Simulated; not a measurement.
W5Si3 (space group I4/mcm)

```yaml
crystal:
  lattice:
    - [-4.79801, 4.79801, 2.46488]
    - [4.79801, -4.79801, 2.46488]
    - [4.79801, 4.79801, -2.46488]
  atoms:
    - { symbol: Si, position: [0.75000, 0.75000, 0.00000] }
    - { symbol: Si, position: [0.25000, 0.25000, 0.00000] }
    - { symbol: Si, position: [0.16813, 0.33187, 0.50000] }
    - { symbol: Si, position: [0.83187, 0.66813, 0.50000] }
    - { symbol: Si, position: [0.33187, 0.83187, 0.16373] }
    - { symbol: Si, position: [0.66813, 0.16813, 0.83627] }
    - { symbol: W, position: [0.77592, 0.92481, 0.70073] }
    - { symbol: W, position: [0.22408, 0.07519, 0.29927] }
    - { symbol: W, position: [0.92481, 0.22408, 0.14889] }
    - { symbol: W, position: [0.07519, 0.77592, 0.85111] }
    - { symbol: W, position: [0.72408, 0.42481, 0.14889] }
    - { symbol: W, position: [0.27592, 0.57519, 0.85111] }
    - { symbol: W, position: [0.57519, 0.72408, 0.29927] }
    - { symbol: W, position: [0.42481, 0.27592, 0.70073] }
    - { symbol: W, position: [0.75000, 0.25000, 0.50000] }
    - { symbol: W, position: [0.25000, 0.75000, 0.50000] }
```

The slice is a (100) plane (indices of the conventional cell) through the point (0.168, 0.332, 0.500) (fractional), spanned by u = [110] and v = [101] in vectors of this cell: u (4.93 Å) and v (9.60 Å, at 90° to u). It covers one period; positions are fractions (u, v).

Method: PBEsol (plane waves to 420 eV, PAW, scalar-relativistic). k mesh 9×9×9. Near the nuclei the fields are pseudised (PAW); where an atom keeps semicore shells as valence, they peak there. Spin-orbit coupling is left out, though W is heavy. This structure of W5Si3 comes from the Materials Project and wasn't matched to a measured cell, so whether it has been observed is unchecked. W5Si3 is run without spin polarisation. W5Si3 was relaxed with its symmetry unable to fall.

Task: Sketch the valence electron density on this plane as a map.

Result: 
```
|33444433445544334444|
|44444433445544334444|
|44443333444444333344|
|44443333444444333344|
|55443344444444443344|
|55443344442244443344|
|55443344330033443344|
|66553333444444333355|
|66553333444444333355|
|55443333445544333344|
|44333344779977443333|
|33333344889988443333|
|55444444668866444444|
|99774444444444444477|
|99884433333333334488|
|88664433334433334466|
|55443333556655333344|
|55443333556655333344|
|33444433445544334444|
|00334433444444334433|
```
Scale: ten equal steps from -1.32 (start of '0') to 0.65 (end of '9'), in the order '0123456789'. Values: log₁₀ of the valence density in e/Å³. The map has 10 points along u (two characters each, u = 0 at the left) and 20 along v (v = 0 in the bottom row). The scale is logarithmic, as a density can span decades between atoms and voids.
